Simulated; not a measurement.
Clean, relaxed (110) surface of VN2, space group I4/mcm (No. 140) (top face towards +c; atoms held fixed, by place in the list: 1, 2, 3, 4, 5, 6, 7):

```xyz
16
Lattice="3.9300 0.0000 0.0000 -0.7894 3.8500 0.0000 0.0000 0.0000 24.7524" Properties=species:S:1:pos:R:3 pbc="T T T"
N     0.3905    2.8875    8.5000
V     0.7852    0.9625    9.3309
V     2.3555    2.8875    9.3309
N     2.7502    0.9625   10.1618
N    -0.1455    3.3247   10.8536
N     0.9265    2.4502   10.8536
N     2.7502    0.9625   11.5453
V     2.3555    2.8875   12.3690
V     0.7852    0.9625   12.3690
N     0.3905    2.8875   13.2243
N     2.2125    1.4011   13.8471
N     3.2878    0.5239   13.8471
N     0.3905    2.8875   14.6582
V     0.7852    0.9625   15.3761
V     2.3555    2.8875   15.3761
N     2.7502    0.9625   16.1632
```

Theory: DFT PBE, scalar-relativistic, plane waves, PAW. Plane waves to 420 eV, a k mesh through Γ of 8×8×1 on the computed 16-atom cell and Gaussian smearing (0.10 eV); no spin polarisation. The cell repeats along c with a dipole correction in the vacuum.

CO is adsorbed on the top face, one adsorbate per 15.1 Å², and relaxed from 2 starting sites (fractions of a and b). The adsorption energy is E(slab + adsorbate) − E(slab) − E(free adsorbate, spin-polarised where open-shell). Heights count from the highest slab atom after relaxation. Δφ is the top face's. Δp counts per cell along +c. Bonded neighbours lie within 1.25 times the sum of covalent radii (1.35 for H) and, on that scale, within 12 % of the closest. With the adsorbate the cell is lengthened along c to keep the vacuum.

```
                         start ends at E_ads (eV) height (Å) shortest contact  Δφ (eV)  Δp (e·Å) whole?
       top (N) at (0.75, 0.25) (0.75, 0.25), 1 bonded neighbour (N)       -0.48        1.25        C–N 1.25 Å    -0.30    +0.025     yes
hollow (V-N-V) at (0.58, 0.42) (0.60, 0.40), 3 bonded neighbours (N and V)       -0.60        0.93        C–N 1.34 Å    +1.62    -0.136     yes
```

Among the sites tried, the lowest end comes from the hollow (V-N-V) at (0.58, 0.42) start; other sites may lie lower.

Each end is the local minimum or symmetric point that its start leads to. The slab is only 7.8 Å thick, so the energies aren't converged with thickness.

Spin polarisation was left out, and a magnetic state may lie lower.

Cost: 3 runs of about 18 core-minutes in all, on Intel Xeon 6975P-C (Granite Rapids) (shared hosts).